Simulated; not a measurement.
AgI:
```
AgI
1.0
    0.00000     3.30978     3.30978
    3.30978     0.00000     3.30978
    3.30978     3.30978     0.00000
Ag I
1 1
Direct
  0.00000   0.00000   0.00000
  0.25000   0.25000   0.25000
```

Relaxed with HSE06. Special points in fractions of this cell's reciprocal vectors: Γ (0.000, 0.000, 0.000); X (0.500, 0.000, 0.500); U (0.625, 0.250, 0.625); K (0.375, 0.375, 0.750); L (0.500, 0.500, 0.500); W (0.500, 0.250, 0.750).

List the band energies nearest the valence-band maximum at these points for HSE06 (plane waves, PAW).

In eV from the valence-band maximum; about four levels below and three above (degenerate sets whole), none deeper than 8.9 eV; points with the same levels are listed once.

| k | below | above |
|---|---|---|
| Γ | -3.52 -3.52 0.00 0.00 0.00 | 2.50 7.04 7.04 7.04 |
| X | -3.40 -2.76 -1.72 -1.72 | 4.75 5.04 9.58 |
| U | -3.31 -3.14 -2.00 -1.37 | 5.12 6.16 8.77 |
| L | -3.49 -3.49 -3.39 -0.69 -0.69 | 3.98 7.48 7.48 |
| W | -3.25 -3.06 -2.00 -1.68 | 5.98 6.31 7.63 |

Space group F-43m (zinc blende). Symmetry was held in the HSE06 relaxation. The run is not spin-polarised. The hybrid was solved on a coarse mesh, the path and, where they were found, the r²SCAN edge points; its band edges are the extreme levels among these. Scalar-relativistic: spin–orbit coupling is off unless named, which matters more the heavier the elements.

Potentials: the earlier of the program's two PAW sets.
